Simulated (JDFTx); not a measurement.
```json
{
  "surface": "AlIr(111), Ir outermost, slab composition Al5Ir6",
  "bulk": "AlIr, Pm-3m, lattice of mp-1885 (not re-optimised)",
  "slab": "11 atoms in 11 planes, 1x1, 8.3 Å between the outermost planes",
  "in-plane cell": "4.235 × 4.235 Å, 15.53 Å²",
  "cell_height": "24.6 Å",
  "sampling": "6×6×1 k mesh, Fermi smearing 0.01 Ha, no spin polarisation"
}
```

Whether this polymorph is the ambient one wasn't checked.

Profiles through the double layer of this slab, charged, in linear PCM (GLSSA13), water, 1 M NaF; PBE, GBRV ultrasoft potentials, plane waves to 20/100 Ha, JDFTx (a modified build). z is the height above the outermost atoms, φ the plane-averaged electrostatic potential energy of an electron (zero in the bulk liquid), ρ_b the bound charge of solvent and ions, s the cavity shape function (0 in the solid, 1 in the liquid).

| z (Å) | n (e/Å³) | s | φ (eV) | ρ_b (10⁻³ e/Å³) |
|---|---|---|---|---|
| 0.85 | 0.1712 | 0.00 | -1.535 | -0.07 |
| 1.30 | 0.0407 | 0.00 | -1.036 | -2.71 |
| 1.76 | 0.0103 | 0.04 | -0.262 | -10.25 |
| 2.21 | 0.0027 | 0.48 | -0.051 | -2.37 |
| 2.67 | 0.0008 | 0.97 | -0.040 | 0.68 |
| 3.12 | 0.0002 | 1.00 | -0.034 | 0.24 |
| 3.58 | 0.0001 | 1.00 | -0.029 | 0.06 |
| 4.04 | 0.0000 | 1.00 | -0.025 | 0.01 |
| 4.49 | 0.0000 | 1.00 | -0.022 | -0.01 |
| 4.95 | 0.0000 | 1.00 | -0.019 | -0.01 |
| 5.40 | 0.0000 | 1.00 | -0.016 | -0.01 |
| 5.86 | 0.0000 | 1.00 | -0.014 | -0.01 |
| 6.31 | 0.0000 | 1.00 | -0.012 | -0.01 |
| 6.77 | 0.0000 | 1.00 | -0.010 | -0.01 |
| 7.22 | 0.0000 | 1.00 | -0.009 | -0.01 |
| 7.68 | 0.0000 | 1.00 | -0.008 | 0.00 |

**Question.** Is the electrode positively or negatively charged, and roughly by how much?

**Answer.** Positively: σ = 10.6 μC/cm² per face. The liquid's bound charge is of the opposite sign overall, and far from the surface φ decays with the screening length (3.0 Å).
